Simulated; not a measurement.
# How settings move the results for CdPd

```
CELL_PARAMETERS angstrom
3.02760 0.00000 0.00000
0.00000 3.02760 0.00000
0.00000 0.00000 3.63100
ATOMIC_POSITIONS crystal
Cd 0.00000 0.00000 0.00000
Pd 0.50000 0.50000 0.50000
```

Atom numbers follow the list: Cd1, Pd2.

The cell comes from COD entry 1524979, which wasn't checked; take it as a given geometry.

Spin polarisation is left out, and whether a magnetic state lies lower isn't shown here.

Level of theory: DFT, PBE, all-electron LAPW, scalar-relativistic.

The runs use a Γ-centred 11×11×9 k mesh, Fermi–Dirac smearing of 0.05 eV, basis error target 0.5 meV/atom, no spin polarisation. One setting is then changed at a time.

```
        k mesh  free energy less the base's (meV/atom)  P (GPa)  cutoff chosen (eV)
11×11×9 (base)                                     0.0     6.09                 275
         3×3×3                                   -34.9     6.61                 275
         6×6×4                                       ?     6.24                 275
         8×8×7                                       ?     6.16                 275
      15×15×13                                     1.9     6.12                 275
```

(1) Give the missing entry: row "6×6×4", column "free energy less the base's (meV/atom)".

(2) Give the missing entry: row "8×8×7", column "free energy less the base's (meV/atom)".

Answers

(1) -5.7.

(2) 9.6.

Cost: 5 timed runs behind this (inputs of 2 atoms) took 3.8 to 93 s of wall time each (median 21 s), on one thread of Arm Neoverse V1. Launch command: `dft run input.yaml --threads 1 --pin off --max-ram 2048MiB --backend cpu --events-out ev --progress --plain --runs-dir out`. The hosts were shared, and the program was a development build.
